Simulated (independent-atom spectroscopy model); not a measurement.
Neutron scattering length density of LaCo₂P₂

Material: LaCo₂P₂, density 6.654 g/cm³ (from a DFT-relaxed cell). Calculated from tabulated bound coherent scattering lengths (real part) and cross sections, with absorption scaled as 1/v; nuclear scattering only.

Wavelength 1.798 Å.

| Quantity | Value |
| --- | --- |
| Scattering length density | 2.95 × 10⁻⁶ Å⁻² |
| Critical q | 0.0122 Å⁻¹ |
| Absorption coefficient | 1.05 cm⁻¹ |
| Incoherent coefficient | 0.135 cm⁻¹ |
| N × coherent cross section (no crystal structure) | 0.210 cm⁻¹ |
| 1/e length, absorption and incoherent | 8.42 mm |
| X-ray scattering length density at Cu Kα (rₑNΣf₁, Henke) | 48.0 × 10⁻⁶ Å⁻² |
